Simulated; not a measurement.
# Relaxing AlIn2Cu9

Theory: DFT PBEsol, scalar-relativistic, plane waves, PAW. Run with 420 eV cutoff, 10×10×10 k-mesh, Gaussian smearing of 0.10 eV, no spin polarisation.

What was changed: 2 of 3 Al sites taken by In, cell and atoms relaxed.

Command:

```bash
dft run input.yaml --threads 2 --pin off --max-ram 5120MiB --backend cpu --events-out ev --progress --plain --runs-dir out
```

Input:

```yaml
crystal:
  lattice:
    - [0.0, 2.9676714455, -2.9676714455]
    - [5.935342891, 0.0, 0.0]
    - [-2.9676714455, -5.935342891, -2.9676714455]
  atoms:
    - { symbol: Al, position: [0.6666666667, 0.6666666667, 0.3333333333] }
    - { symbol: In, position: [1.0, 0.0, 0.0] }
    - { symbol: In, position: [0.3333333333, 0.3333333333, 0.6666666667] }
    - { symbol: Cu, position: [0.0, 0.5, 0.0] }
    - { symbol: Cu, position: [0.3333333333, 0.8333333333, 0.6666666667] }
    - { symbol: Cu, position: [0.6666666667, 0.1666666667, 0.3333333333] }
    - { symbol: Cu, position: [0.1666666667, 0.4166666667, 0.3333333333] }
    - { symbol: Cu, position: [0.5, 0.75, 0.0] }
    - { symbol: Cu, position: [0.8333333333, 0.0833333333, 0.6666666667] }
    - { symbol: Cu, position: [0.8333333333, 0.5833333333, 0.6666666667] }
    - { symbol: Cu, position: [0.1666666667, 0.9166666667, 0.3333333333] }
    - { symbol: Cu, position: [0.5, 0.25, 0.0] }
basis:
  ecutwfc: 420
kpoints:
  mp_grid: { grid: [10, 10, 10] }
hamiltonian:
  xc: pbesol
scf:
  occupations: { method: gaussian, width: 0.1 }
output:
  forces: true
  stress: true
  eigenvalues: true
relax:
  adjacent_minimum: "off"
  f_tol: 0.015
  max_steps: 60
  cell: { stress_tol: 0.15 }
```

F is the free energy. Steps run on the plane waves of an earlier cell, but the last one, and at times one on the way, on a freshly chosen basis, so a repeated geometry can differ a little in energy.

Steps:

```
step F − F(1) (eV) largest force component (eV/Å) V (Å³/atom) P (GPa)
   1         0.0000                           0.676       13.068     0.57
   2        -0.1266                           0.458       13.109    -0.19
   3        -0.2159                           0.227       12.854     2.74
   4        -0.2479                           0.018       13.158    -0.76
   5        -0.2534                           0.004       13.092    -0.08
   6        -0.2602                           0.014       13.031     0.57
   7        -0.2754                           0.016       13.079     0.02
   8        -0.2705                           0.079       13.049     0.17
   9        -0.2818                           0.022       13.096    -0.24
  10        -0.2824                           0.016       13.056     0.19
  11        -0.2825                           0.005       13.072     0.00
  12        -0.2866                           0.005       13.072     0.08
  13        -0.2876                           0.004       13.078     0.03
  14        -0.2877                           0.004       13.078     0.03
```

Relaxed structure:

```cif
data_structure
_symmetry_space_group_name_H-M 'P 1'
_symmetry_Int_Tables_number 1
_cell_length_a 4.0216
_cell_length_b 6.4713
_cell_length_c 7.1327
_cell_angle_alpha 116.977
_cell_angle_beta 106.374
_cell_angle_gamma 90.000
_cell_volume 156.93
loop_
_atom_site_label
_atom_site_type_symbol
_atom_site_fract_x
_atom_site_fract_y
_atom_site_fract_z
_atom_site_occupancy
Al1 Al 0.66667 0.66667 0.33333 1
In1 In 0.00460 0.00460 0.00920 1
In2 In 0.32873 0.32873 0.65746 1
Cu1 Cu 0.99590 0.49590 0.99180 1
Cu2 Cu 0.33743 0.83743 0.67487 1
Cu3 Cu 0.66667 0.16667 0.33333 1
Cu4 Cu 0.16667 0.44309 0.33333 1
Cu5 Cu 0.50689 0.74337 0.01377 1
Cu6 Cu 0.82645 0.06293 0.65289 1
Cu7 Cu 0.82645 0.58996 0.65289 1
Cu8 Cu 0.16667 0.89024 0.33333 1
Cu9 Cu 0.50689 0.27040 0.01377 1
```

It takes space group Immm (No. 71, orthorhombic). Conventional cell: a = 4.022 Å, b = 6.471 Å, c = 12.060 Å, α = 90.00°, β = 90.00°, γ = 90.00°. Al (site symmetry mmm) is surrounded by 8 Cu at 2.46 to 2.48 Å. In (site symmetry mm2) is surrounded by 12 Cu at 2.64 to 2.85 Å. Cu (site symmetry mm2) is surrounded by 8 Cu at 2.52 to 2.66 Å and 2 In at 2.85 Å and 2 Al at 2.88 Å. Around Cu (site symmetry mmm) lie 8 Cu at 2.57 to 2.69 Å and 4 In at 2.80 Å. Cu (site symmetry m2m) has 2 Al at 2.48 Å and 8 Cu at 2.52 to 2.79 Å and 2 In at 2.65 Å as nearest neighbours. Cu (site symmetry m) is surrounded by 1 Al at 2.46 Å and 6 Cu at 2.53 to 2.79 Å and 3 In at 2.64 Å.

The run converged. It took 9 min on 2 threads of AMD EPYC 9R45 96-Core Processor (Zen 5) (shared host), peak memory 2.2 GiB.